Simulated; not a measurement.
A generated cell, not matched to a known phase here, of ReBO₃: R-3c, hexagonal axes (No. 167), hR10; a = b = 4.652 Å, c = 14.890 Å, α = β = 90.00°, γ = 120.00°; Re 6b (0.000, 0.000, 0.000); B 6a (0.000, 0.000, 0.250); O 18e (0.299, 0.299, 0.750). Calculation: PBEsol (plane waves to 420 eV, PAW, scalar-relativistic). Element references, the lowest calculated here: Re (P6₃/mmc), B (R-3m), O (C2/m, ferromagnetic, forced by one molecule a cell; α-O2 is antiferromagnetic); gases are represented by their molecular solids.

Total energies (eV/atom, σ → 0; comparable only within this code, potentials and settings):

| phase | E (eV/atom) |
|---|---|
| ReBO3 (R-3c) | -2514.395 |
| Re (P6₃/mmc) | -10737.248 |
| B (R-3m) | -152.668 |
| O (C2/m) | -558.291 |

What is the formation energy of this R-3c form of ReBO3 from the elements?

E_f = -2514.395 − [1 × (-10737.248) + 1 × (-152.668) + 3 × (-558.291)] / 5 = -1.44 eV/atom (-7.2 eV per formula unit).

A lower structure of this composition may exist.

Static energies, no anion corrections, no zero-point energy. Values are rounded to 0.01 eV/atom. Not shown to be the ambient phase of their composition (a lower form may be missing, and a cell relaxed within its start's symmetry can be a saddle point): ReBO3 (R-3c). Spin-orbit coupling is missing from these energies, which matters for elements this heavy. The compounds carry no spin polarisation. The d or f electrons are treated with no Hubbard U.
